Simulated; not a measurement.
In$_{2}$TeO$_{2}$ (P-3m1), relaxed and computed with several functionals (plane waves, PAW).

```json
[
 {"functional": "r²SCAN", "a (Å)": "3.797", "c (Å)": "7.039", "V (Å³/atom)": "17.58", "ΔH_f (eV/atom)": "-1.08", "B₀ by P(V) fit (GPa)": "99.5"},
 {"functional": "PBEsol", "a (Å)": "3.742", "c (Å)": "7.187", "V (Å³/atom)": "17.43", "ΔH_f (eV/atom)": "-0.95", "B₀ by P(V) fit (GPa)": "96.1"},
 {"functional": "PBE", "a (Å)": "[?]", "c (Å)": "[?]", "V (Å³/atom)": "[?]", "ΔH_f (eV/atom)": "[?]", "B₀ by P(V) fit (GPa)": "[?]"}
]
```

**Question.** Complete the blanks.

**Answer.** 
- PBE, a (Å): 3.804
- PBE, c (Å): 7.280
- PBE, V (Å³/atom): 18.25
- PBE, ΔH_f (eV/atom): -0.89
- PBE, B₀ by P(V) fit (GPa): 82.2

Typed or built starts, not in the databases checked: In2TeO2, P-3m1 (In on 2d, Te on 1b, O on 2d). All cells were relaxed under the symmetry of their starts (and spin orders); stability against distortions was not tested throughout. Spin–orbit coupling is left out wherever it is not named.

Potentials: the earlier of the program's two PAW sets. The files were generated under PBE; for other functionals the program regenerates the frozen cores, and for LDA and PBEsol the local potential too.

The program is a plane-wave DFT code.

Formation energies count from the lowest solids of the elements computed at the same level, not from gases.
